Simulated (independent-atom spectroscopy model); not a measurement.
Cr₂AgS₄: microprobe k-ratios

Material: Cr₂AgS₄, density 4.336 g/cm³ (from a DFT-relaxed cell). Simulated microprobe data: single-scattering Monte Carlo (8000 tracks, Dirac elastic cross sections, Joy-Luo stopping), k-ratios against notional pure-element standards, absorption on the way out, no fluorescence or Coster-Kronig feeding. H to Be give no line.

Input settings:

```yaml
task: "epma"
elements: ["Cr", "Ag", "S"]
counts: [2, 1, 4]
density: 4.336   # g/cm^3
beam_energy: 25.0   # keV
take_off_angle: 40   # deg
```

Beam 25 keV at normal incidence, take-off angle 40°.

```
 line  mass share (%)  k-ratio  k / mass fraction  escaping fraction  mean depth (nm)
Cr Kα            30.6    0.263               0.86               0.84              850
Ag Lα            31.7    0.245               0.77               0.63              930
 S Kα            37.7    0.324               0.86               0.67              950
```

Run: 2.7 s of CPU time on 1 thread of Intel(R) Xeon(R) Processor @ 2.60GHz (shared host), peak memory 0.87 GiB. The time includes the standards where they had not yet been cached.
